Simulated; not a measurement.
Problem. Each is relaxed and computed with an electronic-structure code at the LDA level (PAW). Which is the only metal?
A) InP, zinc blende
B) TaP, P-6m2 (Ta on 1e, P on 1b)
C) BP, P6_3/mmc (B on 2c, P on 2d)
D) AlP, zinc blende

Solution. B, TaP, P-6m2 (Ta on 1e, P on 1b). TaP: metal; BP: gap 0.55 eV (indirect); AlP: gap 1.42 eV (indirect); InP: gap 0.58 eV (direct). Typed or built starts, not in the databases checked: BP, P6_3/mmc (B on 2c, P on 2d). Not the usual ambient phase: BP, P6_3/mmc (B on 2c, P on 2d). Standing as an ambient phase not checked: TaP, P-6m2 (Ta on 1e, P on 1b). Weakly bound layers, chains or molecules computed without a dispersion correction, so cells and soft constants are ill determined: BP, P6_3/mmc (B on 2c, P on 2d). All cells were relaxed under the symmetry of their starts (and spin orders); stability against distortions was not tested throughout. The BP cell is a saddle point, with a doubly degenerate imaginary phonon at Γ (30i cm⁻¹), so its gap is that of a symmetry-held structure. Rows with no word on spin ran without spin polarisation. Spin–orbit coupling is left out wherever it is not named.

Potentials: the earlier of the program's two PAW sets. The files were generated under PBE; for other functionals the program regenerates the frozen cores, and for LDA and PBEsol the local potential too.
